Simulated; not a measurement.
A starting guess for Zr:

```
CELL_PARAMETERS angstrom
      3.23000     0.00000     0.00000
     -1.61500     2.79726     0.00000
      0.00000     0.00000     5.14539
ATOMIC_POSITIONS crystal
  Zr 0.33333 0.66667 0.75000
  Zr 0.66667 0.33333 0.25000
```

Task: What pressure does plane-wave PAW LDA find here?

Result: -6.0 GPa.

Task: Cell and atoms are relaxed under the start's symmetry. What changes?

Result: The volume shrinks by 6.2 % and the energy changes by -29 meV/atom; space group P6_3/mmc. Structure at the end of this first relaxation, on a 12×12×7 k-mesh:
```
CELL_PARAMETERS angstrom
      3.14537     0.00000     0.00000
     -1.57268     2.72397     0.00000
      0.00000     0.00000     5.08763
ATOMIC_POSITIONS crystal
  Zr 0.33333 0.66667 0.75000
  Zr 0.66667 0.33333 0.25000
```

Symmetry was held in the LDA relaxation. No spin polarisation was allowed.

Potentials: the later of the program's two PAW sets.
